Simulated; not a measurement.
## Y2Ga9Rh3: field gradients at two levels of theory

Cell: a Materials Project structure (computed, not necessarily an observed phase).

Space group Cmcm (No. 63); a = 12.9361, b = 7.5081, c = 9.4957 Å.

```
site  Wyckoff  site symmetry       x       y       z
   Y       8g            ..m  0.6644  0.1665  0.7500
 Ga5       8f            m..  0.5000  0.6653  0.4348
 Ga9       8g            ..m  0.8961  0.0588  0.7500
Ga13      16h              1  0.3339  0.8316  0.9226
Ga21       4c            m2m  0.5000  0.8716  0.7500
Rh23       4b          2/m..  0.5000  0.0000  0.0000
Rh25       8e            2..  0.1715  0.0000  0.0000
```

One atom of each set is listed; the run and its k-mesh use a cell of 28 atoms with edges of 7.48, 7.48, 9.50 Å.

First run. The numbers come from a DFT calculation (PBE, plane waves and PAW, scalar-relativistic, 420 eV cutoff, Γ-centred 5×5×4 k-points, Fermi–Dirac smearing 0.05 eV).

| site | V_zz (10²¹ V/m²) | η |
| --- | --- | --- |
| Y | 0.66 | 0.46 |
| Ga5 | 8.74 | 0.02 |
| Ga9 | 4.55 | 0.85 |
| Ga13 | 5.93 | 0.11 |
| Ga21 | -4.65 | 0.94 |
| Rh23 | 1.31 | 0.15 |
| Rh25 | 1.31 | 0.45 |

Second run. The same atoms and settings, except that the functional is r2SCAN and the cutoff is 500 eV.

Q: What does the second run give?

A: 

| site | V_zz | η | change of V_zz |
| --- | --- | --- | --- |
| Y | 0.70 | 0.39 | +0.04 |
| Ga5 | 9.29 | 0.00 | +0.55 |
| Ga9 | 4.78 | 0.74 | +0.23 |
| Ga13 | 6.22 | 0.08 | +0.29 |
| Ga21 | 4.79 | 0.94 | – |
| Rh23 | 1.13 | 0.19 | -0.18 |
| Rh25 | 1.16 | 0.54 | -0.15 |

The largest change of V_zz along a kept axis is on Ga5, from 8.74 to 9.29. In per cent, |V_zz| changes by +5 to +6 on Ga (all sites that start above 2, bar those whose gradient vanishes or changes sign or whose main axis turns by over 40°). On Ga21 the largest principal value lies along another axis in the second run, so the two V_zz can't be compared directly.

With no gap above 0.1 eV, as in a metal, the gradients can converge slowly in k. Without spin–orbit coupling (the program notes it for Rh and Y) the gradients can shift by some per cent, and by up to a factor of two, as the program warns. With these PAW files V_zz is typically within 2 to 3 % of all-electron values, but misses above 10 % occur on Rh.

Of two timed runs behind this (inputs of 28 atoms), the shorter needed 5.3 min of wall time and the longer 11 min, on 2 threads of Arm Neoverse N1. Launch command: `dft run input.yaml --threads 2 --pin off --max-ram 5120MiB --backend cpu --events-out ev --progress --plain --runs-dir out`. The hosts were shared with other jobs. The program was a development build.
